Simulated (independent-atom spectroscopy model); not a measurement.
**X-ray reflectivity of Al / GaAs**

Calculated: specular X-ray reflectivity by Parratt recursion with Névot-Croce roughness and Henke factors; no beam divergence or background; θ is the grazing angle of incidence, not 2θ. Photon energy 8047.8 eV; layers from the top.

| layer | density (g/cm³) | thickness (nm) | roughness of its top (nm) |
| --- | --- | --- | --- |
| Al | 2.45 | 31.2 | 0.25 |
| GaAs | 5.32 | substrate | 0.31 |

```tsv
θ (°)	log₁₀ R
0.08	-0.01
0.11	-0.01
0.14	-0.01
0.17	-0.02
0.2	-0.03
0.23	-0.08
0.26	-0.24
0.29	-0.14
0.32	-1.01
0.35	-0.97
0.38	-1.30
0.41	-2.49
0.44	-2.16
0.47	-1.77
0.5	-1.98
0.53	-2.92
0.56	-2.98
0.59	-2.33
0.62	-2.36
0.65	-2.91
0.68	-4.49
0.71	-2.89
0.74	-2.69
0.77	-2.95
0.8	-4.07
0.83	-3.63
0.86	-3.06
0.89	-3.08
0.92	-3.58
0.95	-5.34
0.98	-3.57
1.01	-3.30
1.04	-3.49
1.07	-4.34
1.1	-4.41
1.13	-3.65
1.16	-3.57
1.19	-3.93
1.22	-5.56
1.25	-4.22
1.28	-3.80
1.31	-3.87
1.34	-4.45
1.37	-5.43
1.4	-4.21
1.43	-3.99
1.46	-4.20
1.49	-5.12
1.52	-4.95
1.55	-4.27
1.58	-4.20
1.61	-4.57
1.64	-6.13
1.67	-4.79
1.7	-4.39
1.73	-4.45
1.76	-5.02
1.79	-5.94
1.82	-4.76
1.85	-4.54
```

The reflectivity stays below one half from 0.32° on. Away from its ends the grid shows 13 minima deeper than 0.02 in log₁₀ R, and log₁₀ R is -4.5 at 1.85°.
